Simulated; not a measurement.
A starting guess for Sc$_{2}$Al:

```xyz
3
Lattice="-1.9576 1.9576 4.7912 1.9576 -1.9576 4.7912 1.9576 1.9576 -4.7912" Properties=species:S:1:pos:R:3 pbc="T T T"
Al     0.0000     0.0000     0.0000
Sc     0.0000     0.0000     3.2130
Sc     0.0000     0.0000     6.3695
```

Q: What pressure and largest force component does plane-wave PAW r²SCAN find here?

A: -7.1 GPa and 0.15 eV/Å.

Q: Cell and atoms are relaxed under the start's symmetry. What changes?

A: The volume shrinks by 13.1 % and the energy changes by -240 meV/atom; space group I4/mmm. Structure at the end of this first relaxation, on a 12×12×12 k-mesh:
```xyz
3
Lattice="-1.5699 1.5699 6.4711 1.5699 -1.5699 6.4711 1.5699 1.5699 -6.4711" Properties=species:S:1:pos:R:3 pbc="T T T"
Al     0.0000     0.0000     0.0000
Sc     0.0000     0.0000     4.4857
Sc     0.0000     0.0000     8.4564
```

A made-up cell: these elements were put on the sites of a structure type; neither database checked (COD, Materials Project) lists it. Its standing as an ambient phase is unchecked. Symmetry was held in the r²SCAN relaxation; its stability against distortions is not shown here. The run is not spin-polarised.

Potentials: the earlier of the program's two PAW sets. The files were generated under PBE; for other functionals the program regenerates the frozen cores, and for LDA and PBEsol the local potential too.
